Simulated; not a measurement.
A comparison from first-principles data. A metal film that reacts with Si consumes substrate; on a shallow junction the depth consumed per thickness of contact matters as much as the driving force.

The yardstick is CoSi2. 8 nm of metal is deposited and fully reacted. All products have no gap at this level.

Methods, by column: volume per atom: r²SCAN, relaxed cell; metal volume, Si volume: r²SCAN, the element in its room-temperature structure; ΔH_f: r²SCAN, 0 K, against the elements in the same set-up, no fitted corrections.

Runs started from generated or typed cells of the structure named: CoSi2. Not checked to be the ambient phase: La5Si4 (P4₁2₁2, tP36). No claim is made that these are known or stable phases: Ti5Si (R32, hR6); Ru5Si3 (Pbam, oP16). Run without spin polarisation: CoSi2. Spin–orbit coupling is left out unless named. No other phase of the formula is at hand at the same level beside La5Si4 (P4₁2₁2, tP36), Ti5Si (R32, hR6), Ru5Si3 (Pbam, oP16). ΔH_f counts from the lowest computed solid of each element: Co (P6_3/mmc, double hcp, ferromagnetic; lower than the usual hcp at this level), La (P6_3/mmc), Ru (P6_3/mmc), Si (Fd-3m), Ti (P6/mmm, the ω phase; lower than the usual hcp at this level).

```tsv
crystal	Si atoms per metal atom	V (Å³/atom)	V of the metal (Å³/atom)	V of Si (Å³/atom)	ΔH_f (eV/atom)
La5Si4 (P4₁2₁2, tP36)	0.800	28.24	37.24	20.17	−0.762
Ti5Si (R32, hR6)	0.200	16.17	17.31	20.17	−0.303
CoSi2 (Fm-3m), reference	2.000	12.51	10.61	20.17	−0.406
Ru5Si3 (Pbam, oP16)	0.600	12.86	13.50	20.17	−0.459
```

The figures follow from the printed values by these rules: Si consumed = metal thickness × y × V(Si)/V(metal); product = metal thickness × (1 + y) × V/V(metal); ratio = consumed/product; volume change = product/(metal + consumed) − 1.

From the table, find Si consumed, product thickness, Si consumed per nm of product and volume change for La5Si4 (P4₁2₁2, tP36).


1. Si consumed: 8 × 0.800 × 20.17/37.24 = 3.47 nm
2. product thickness: 8 × (1 + 0.800) × 28.24/37.24 = 10.92 nm
3. Si consumed per nm of product: 3.47/10.92 = 0.32
4. volume change: 100 × (10.92/(8 + 3.47) − 1) = −5 %

Put the candidates in order of Si consumed per nm of product, lowest first.

The same steps for every row:

| crystal | Si consumed (nm) | product thickness (nm) | consumed per nm of product | volume change (%) |
|---|---|---|---|---|
| La5Si4 (P4₁2₁2, tP36) | 3.47 | 10.92 | 0.32 | −5 |
| Ti5Si (R32, hR6) | 1.86 | 8.97 | 0.21 | −9 |
| CoSi2 (Fm-3m), reference | 30.42 | 28.30 | 1.07 | −26 |
| Ru5Si3 (Pbam, oP16) | 7.17 | 12.19 | 0.59 | −20 |

Ranking by Si consumed per nm of product, lowest first: Ti5Si (R32, hR6) (0.21 ± 0.0066), La5Si4 (P4₁2₁2, tP36) (0.32 ± 0.010), Ru5Si3 (Pbam, oP16) (0.59 ± 0.019), CoSi2 (1.07 ± 0.034). The ± follows from allowances picked for this note (volume per atom 1 %, 3 % for the model), carried to first order and added in quadrature; ≈ joins neighbours closer than their two ± added in quadrature. 3 of the 3 others clearly beat the reference on this figure.

Which phase forms first is kinetic; barrier heights, resistivities and agglomeration are not treated. Phases over 50 meV/atom above the lowest one at hand were not drawn (by r²SCAN where it compared them, else by the largest value; a layered or molecular lowest phase counts only with a dispersion term); other phases could lie lower still. Each row is the phase named, which need not be the stable one under ambient conditions. Rows were sampled with a lean to familiar crystals, related or not, whatever their agreement with measurement; tables with many equal figures were not kept. Limits of the draw: ΔH_f under −0.03 eV/atom; for ΔH_f, runs without a dispersion term and no Mn. As a rule kept out of such tables: 4f compounds, open-shell compounds run without a Hubbard term, cells found unstable in the tests at hand, cells close to a higher symmetry, and runs set to a pressure or over 12 % in volume from the crystal's fullest run.
